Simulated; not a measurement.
## Ag: stiffness from a series of strains

```
CELL_PARAMETERS angstrom
2.88620 0.00000 0.00000
-1.44310 2.49952 0.00000
0.00000 0.00000 10.00000
ATOMIC_POSITIONS crystal
Ag 0.33333 0.66667 0.25000
Ag 0.66667 0.33333 0.75000
Ag 0.00000 0.00000 0.00000
Ag 0.00000 0.00000 0.50000
```

Atom numbers follow the list: Ag1, Ag2, Ag3, Ag4.

Conventional cell: a = 2.886 Å, b = 2.886 Å, c = 10.000 Å, α = 90.00°, β = 90.00°, γ = 120.00°. Ag (atom 1) has 12 Ag at 2.89 to 3.00 Å as nearest neighbours. Around Ag (atom 3) lie 12 Ag at 2.89 to 3.00 Å.

The geometry is COD entry 1509194, unchecked; take it as a test cell.

Method: DFT, LDA, all-electron LAPW, scalar-relativistic.

Numerical set-up: a Γ-centred 14×14×4 k mesh, Fermi–Dirac smearing of 0.08 eV, basis error target 0.5 meV/atom, no spin polarisation.

The strain is applied along the Cartesian axes of the cell as listed (the other components stay zero). Fractional coordinates are held (clamped ions).

σ is the change of stress from the unstrained cell, whose pressure is -11.22 GPa (positive in compression); in σ tension is positive, so slopes are stress–strain coefficients at that pressure. In a metal the k mesh adds noise.

Only quantities that a quadratic follows smoothly over the whole series are listed; rougher ones are left out.

| εzz | σzz (GPa) | σxx (GPa) |
| --- | --- | --- |
| -0.0300 | -2.76 | -1.50 |
| -0.0200 | -1.72 | -0.95 |
| 0.0000 | 0.00 | 0.00 |
| 0.0100 | 0.75 | 0.38 |
| 0.0200 | 1.45 | 0.70 |
| 0.0300 | 2.08 | 0.97 |

(1) Fit the series and read off the stiffness at zero strain.

(2) One run, at εzz = -0.0100, is withheld. Predict its row.

## Answers

(1) Least-squares fits y = p0 + p1 x + p2 x² to the rows give σzz (GPa): p1 = 80.2, p2 = -370; σxx (GPa): p1 = 41.2, p2 = -290. So C33 = 80 GPa and C13 = 41 GPa, for these axes.

(2) The fits give -0.84, -0.44; the run gave -0.81, -0.44.

Run times: 7 timed runs behind this (inputs of 4 atoms) took 72 s to 1.7 min of wall time each (median 87 s), on one thread of Arm Neoverse V1 or Arm Neoverse V2. Launch command: `dft run input.yaml --threads 1 --pin off --max-ram 6144MiB --backend cpu --events-out ev --progress --plain --runs-dir out`. The hosts were shared, and the program was a development build.
